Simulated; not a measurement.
C (diamond, space group No. 227) under volume change, DFT-r²SCAN with PAW potentials, scaled uniformly.

| V (Å³/atom) | E − E(relaxed) (meV/atom) | P (GPa) | gap on the k-mesh (eV) |
|---|---|---|---|
| 5.133 | 74.3 | 50.43 | 4.60 |
| 5.303 | 31.4 | 31.21 | 4.52 |
| 5.472 | … | … | … |
| 5.641 | 0.0 | 0.00 | 4.38 |
| 5.810 | 6.8 | -12.62 | 4.31 |
| 5.980 | … | … | … |
| 6.149 | 56.2 | -33.12 | 4.18 |

Question: What belongs in the gaps?

Answer: 
- 5.980, E − E(relaxed) (meV/atom): 26.1
- 5.980, P (GPa): -23.59
- 5.980, gap on the k-mesh (eV): 4.24
- 5.472, E − E(relaxed) (meV/atom): 7.5
- 5.472, P (GPa): 14.51
- 5.472, gap on the k-mesh (eV): 4.45

Question: What does a third-order Birch–Murnaghan fit give for V₀, B₀ and B′?

Answer: V₀ = 5.64 Å³/atom, B₀ = 450 GPa, B′ = 3.7.

Question: How does the gap respond to pressure near equilibrium?

Answer: dE_g/d ln V ≈ -2.3 eV, so dE_g/dP = −(dE_g/d ln V)/B₀ ≈ 5.1 meV/GPa (for the gap sampled on this mesh).

Space group Fd-3m (diamond). The cell was relaxed with r²SCAN under the symmetry of its start.

Potentials: the later of the program's two PAW sets.
